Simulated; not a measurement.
InP (zinc blende, F-43m) at seven volumes, HSE06 (plane waves, PAW), scaled uniformly. One row is withheld.

```
V (Å³/atom)  P (GPa)  gap on the k-mesh (eV)
-----------  -------  ----------------------
23.390             ?                       ?
24.161          4.93                    1.74
24.932          2.26                    1.56
25.703         -0.01                    1.37
26.474         -1.93                    1.19
27.245         -3.55                    1.01
28.016         -4.93                    0.84
```

Problem. Fit the shown pressures and predict the withheld one.

Solution. P = (3/2)B₀(x^(7/2) − x^(5/2))[1 + (3/4)(B′ − 4)(x − 1)] with x = (V₀/V)^(2/3). Least squares on the six rows gives V₀ = 25.700 Å³/atom, B₀ = 69.4 GPa, B′ = 4.53. At V = 23.390, x = 1.0648 and P = 8.10 GPa. The run itself gave 8.08 GPa.

Problem. Do the same for the gap.

Solution. A parabola in y = ln(V/V₀) gives E_g = 1.37 + (-6.1)y + (-1)y² eV; at y = -0.0942 that is 1.94 eV. The run gave 1.94 eV.

Symmetry was held in the HSE06 relaxation. Scalar-relativistic: spin–orbit coupling is off unless named, which matters more the heavier the elements.

Potentials: the earlier of the program's two PAW sets. The files were generated under PBE; for other functionals the program regenerates the frozen cores, and for LDA and PBEsol the local potential too.
